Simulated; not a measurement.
**NiAs-type AcSe**

Level of theory: DFT, LDA, scalar-relativistic, no spin polarisation; plane waves to 600 eV with PAW datasets, 10×10×4 k-mesh, Gaussian smearing of 0.05 eV. The datasets are the program's generated set soft_2.

```
Ac Se
1.0
     4.20281    0.00000    0.00000
    -2.10140    3.63974    0.00000
     0.00000    0.00000    7.92164
Ac Se
2 2
Direct
  0.00000 0.00000 0.00000
  0.00000 0.00000 0.50000
  0.33333 0.66667 0.25000
  0.66667 0.33333 0.75000
```

The cell came from substitution into a structure type; whether the compound takes it is for experiment to say.

The cell is relaxed to zero pressure at this level.

Path: Γ–M–K–Γ–A–L–H–A | L–M | H–K, with Γ = (0.000, 0.000, 0.000), M = (0.500, 0.000, 0.000), K = (0.333, 0.333, 0.000), A = (0.000, 0.000, 0.500), L = (0.500, 0.000, 0.500), H = (0.333, 0.333, 0.500) in reciprocal vectors of the calculation's cell.

Question: Is it a metal or an insulator, and if it has a gap, where are the band edges on this path?

Answer: A metal: bands cross the Fermi level.

Levels between -3 and 5 eV from the Fermi level at the path's named points:
| point | below E_F (eV) | above E_F (eV) |
| --- | --- | --- |
| Γ | -2.85 -2.85 -1.57 | 0.28 0.80 0.80 0.98 0.98 1.60 3.27 3.37 3.51 3.54 3.54 4.12 4.12 4.13 4.13 |
| M | -2.94 -1.38 -0.06 | 2.51 2.68 2.91 2.93 3.35 3.66 3.68 3.74 4.24 4.27 4.59 4.85 4.95 4.98 |
| K | -2.77 | 0.81 0.81 1.20 1.43 1.43 2.16 3.76 3.76 3.95 4.50 4.50 4.88 4.91 4.91 4.92 |
| A |  | 0.08 0.08 1.44 1.44 1.44 1.44 2.08 2.08 2.66 2.66 2.66 2.66 2.99 2.99 |
| L | -0.33 -0.33 | 2.04 2.04 3.27 3.27 3.47 3.47 4.19 4.19 4.33 4.33 4.65 4.65 4.67 4.67 |
| H |  | 0.72 0.72 1.80 1.80 2.06 2.06 3.21 3.21 3.53 3.53 4.51 4.51 4.69 4.69 |

A formal count (Ac³⁺, Se²⁻) leaves 1 electron a formula unit beyond the anions' closed shells. It goes into the bands above the anion p states, which fits the metal found.

Scalar-relativistic only: spin–orbit splittings of the heavy atoms' levels are missing.

The LDA single point behind this (4 atoms in its input) needed 64 s of wall time on 4 threads of Arm Neoverse N1, with a peak memory of 1.3 GiB. Command: `dft run input.yaml --threads 4 --pin off --max-ram 4096MiB --backend cpu --events-out ev --progress --plain --runs-dir out`. The host was shared with other jobs. The program was a development build.
